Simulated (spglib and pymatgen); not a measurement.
A powder of Zn(GaTe$_{2}$)$_{2}$ is tetragonal.

Simulated powder pattern, Mo Kα, λ = 0.71073 Å (kinematic, ideal powder, no thermal factors, no anomalous dispersion; the 18 strongest lines at most, above 1 %, up to 2θ = 45°):

| 2θ (°) | I/Imax (%) |
|---|---|
| 11.78 | 100 |
| 13.57 | 8.8 |
| 13.69 | 4.2 |
| 15.57 | 4.9 |
| 19.24 | 24 |
| 19.33 | 47 |
| 22.62 | 34 |
| 22.77 | 17 |
| 27.34 | 8.3 |
| 29.87 | 7.1 |
| 29.98 | 14 |
| 33.71 | 16 |
| 33.86 | 7.9 |
| 35.78 | 7.4 |
| 39.23 | 4.6 |
| 40.94 | 4.4 |
| 41.02 | 4.3 |
| 41.19 | 4.2 |

**Question.** What lattice and cell parameters give these lines?

**Answer.** Centring I, a = b = 6.0137 Å, c = 11.9234 Å, α = β = γ = 90.00°. Lines: 11.78° (112), 13.57° (200), 13.69° (004), 15.57° (121)+(211), 19.24° (220), 19.33° (204), 22.62° (312)+(132), 22.77° (116), 27.34° (400), 29.87° (332), 29.98° (136)+(316), 33.71° (244)+(424), 33.86° (228), 35.78° (152)+(512), 39.23° (408), 40.94° (532)+(352), 41.02° (516)+(156), 41.19° (3 1 10)+(1 3 10). The structure behind the pattern has space group I-4 (No. 82); the lines alone need not fix it.

The structure is the DFT-relaxed one (GGA, GGA+U or r2SCAN) of Materials Project entry mp-15777. By spglib and pymatgen, symprec 0.01 Å.
